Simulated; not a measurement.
Data:

V:
```cif
data_V2
_chemical_formula_sum 'V2'
_space_group_name_H-M_alt 'P 1'
_space_group_IT_number 1
_cell_length_a 3.86673
_cell_length_b 3.86673
_cell_length_c 3.86673
_cell_angle_alpha 60.000
_cell_angle_beta 60.000
_cell_angle_gamma 60.000
loop_
_space_group_symop_operation_xyz
  'x, y, z'
loop_
_atom_site_label
_atom_site_type_symbol
_atom_site_fract_x
_atom_site_fract_y
_atom_site_fract_z
_atom_site_occupancy
V1 V 0.00000 0.00000 0.00000 1
V2 V 0.25000 0.25000 0.25000 1
```
The run is spin-polarised.

This is the PBE-relaxed structure.

**Question.** All from PBE in a plane-wave PAW code, unless another level is named. Give the magnetic order.

**Answer.** ferromagnetic.

Space group Fd-3m (diamond). The start of the workflow was typed in or built on a structure type; neither database checked (COD, Materials Project) lists it. It is not the phase usual at ambient conditions (space group No. 229). Symmetry was held in the PBE relaxation; whether a distortion lowers the energy is not shown. The final state is ferromagnetic, chosen from 4 collinear starts compared on coarse meshes (ties went to the first, and starts can fall back to one state), not a proven ground state.

Potentials: the later of the program's two PAW sets.
